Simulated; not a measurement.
A starting guess for ScPd$_{3}$:

```yaml
crystal:
  lattice:
    - [-1.99605, 1.99605, 4.44609]
    - [1.99605, -1.99605, 4.44609]
    - [1.99605, 1.99605, -4.44609]
  atoms:
    - { symbol: Pd, position: [0.50000, 0.50000, 0.00000] }
    - { symbol: Pd, position: [0.75000, 0.25000, 0.50000] }
    - { symbol: Pd, position: [0.25000, 0.75000, 0.50000] }
    - { symbol: Sc, position: [0.00000, 0.00000, 0.00000] }
```

Q: What pressure does the unnamed program at the PBE level (PAW) find here?

A: -9.0 GPa.

Q: Cell and atoms are relaxed under the start's symmetry. What changes?

A: The volume shrinks by 8.0 % and the energy changes by -78 meV/atom; space group I4/mmm. Structure at the end of this first relaxation, on a 12×12×12 k-mesh:
```yaml
crystal:
  lattice:
    - [-2.03186, 2.03186, 3.94889]
    - [2.03186, -2.03186, 3.94889]
    - [2.03186, 2.03186, -3.94889]
  atoms:
    - { symbol: Pd, position: [0.50000, 0.50000, 0.00000] }
    - { symbol: Pd, position: [0.75000, 0.25000, 0.50000] }
    - { symbol: Pd, position: [0.25000, 0.75000, 0.50000] }
    - { symbol: Sc, position: [0.00000, 0.00000, 0.00000] }
```

A made-up cell: these elements were put on the sites of a structure type; neither database checked (COD, Materials Project) lists it. COD files the formula under space group No. 221, so this cell is another polymorph or a model. Its standing as an ambient phase is unchecked. Symmetry was held in the PBE relaxation; its stability against distortions is not shown here. No spin polarisation was allowed.

Potentials: the earlier of the program's two PAW sets.
